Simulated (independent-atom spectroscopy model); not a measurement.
Simulated for a thin specimen: atoms × partial cross section (first Born approximation, Dirac-Hartree-Slater continuum), single scattering, no white lines or giant resonances. Listed are K, p, d and f edges from 35 to 3200 eV; where a pair is split by more than 0.35 of the window only the lower edge is given, and overlap of windows is ignored. Conditions: 300 keV beam, collection semi-angle 10 mrad, window 50 eV.

Q: Every element of the compound shows at least one peak. Which elements are present, and in what ratio?

```
edge (eV)  relative intensity
      134               100.0
      270                12.7
      454                13.1
      532                 9.3
     1940                0.33
```

In this model the signal per atom, relative to the largest, is 1.00 for the peak at 134, 0.175 for the peak at 454, 0.0373 for the peak at 532.

A: Sr₄Ti₃O₁₀. Assignments: 134 Sr M4,5, 270 Sr M2,3, 454 Ti L2,3, 532 O K, 1940 Sr L3. Intensity over signal per atom gives Sr 100.0/1.00 ≈ 100, Ti 13.1/0.175 ≈ 75, O 9.3/0.0373 ≈ 250, in the ratio 4 : 3 : 10.
